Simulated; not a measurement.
CsLiZnS₂:
```cif
data_Cs2Li2S4Zn2
_chemical_formula_sum 'Cs2 Li2 Zn2 S4'
_space_group_name_H-M_alt 'I-4m2'
_space_group_IT_number 119
_space_group_name_Hall 'I -4 -2'
_cell_length_a 4.04396
_cell_length_b 4.04396
_cell_length_c 14.14980
_cell_angle_alpha 90.000
_cell_angle_beta 90.000
_cell_angle_gamma 90.000
loop_
_atom_site_label
_atom_site_type_symbol
_atom_site_symmetry_multiplicity
_atom_site_Wyckoff_symbol
_atom_site_fract_x
_atom_site_fract_y
_atom_site_fract_z
_atom_site_occupancy
Cs1 Cs 2 a 0.00000 0.00000 0.00000 1
Li1 Li 2 d 0.50000 0.00000 0.25000 1
Zn1 Zn 2 c 0.00000 0.50000 0.25000 1
S1 S 4 e 0.00000 0.00000 0.34142 1
```
(The calculation used a cell of 5 atoms; values per cell refer to that cell.)

Relaxed at zero pressure with the unnamed program at the r²SCAN level (PAW).

Task: The volume is lowered by 9 % and shape and atoms relax at that volume. What pressure results, and how do the axes share the change?

Result: 3.9 GPa; a -2.6 %, b -2.6 %, c -4.0 %; the energy rises by 23 meV/atom.

Task: The gap sampled on the k-mesh is 3.19 eV before. And after?

Result: 3.31 eV.

Task: Give the new structure.

Result: 
Space group I-4m2 (No. 119); a = b = 3.9379 Å, c = 13.5790 Å, α = β = γ = 90.00°

```csv
atom,site,symmetry,x,y,z
Cs,2a,-4m2,0.0000,0.0000,0.0000
Li,2d,-4m2,0.5000,0.0000,0.2500
Zn,2c,-4m2,0.0000,0.5000,0.2500
S,4e,2mm.,0.0000,0.0000,0.3457
```

The phase is kept; no other phase was compared at this pressure.

The first step of the workflow began from a Materials Project structure, measured or hypothetical; the Crystallography Open Database copy checked does not list it. With Li and Zn taken as one species the cell has the higher symmetry I4/mmm, so it may be an ordered model of a mixed-site phase. Whether it is the stable phase at ambient conditions was not checked. The cell was relaxed with r²SCAN under the symmetry of its start; whether a distortion lowers the energy is not shown. Spin–orbit coupling is left out wherever it is not named.

Potentials: the later of the program's two PAW sets.
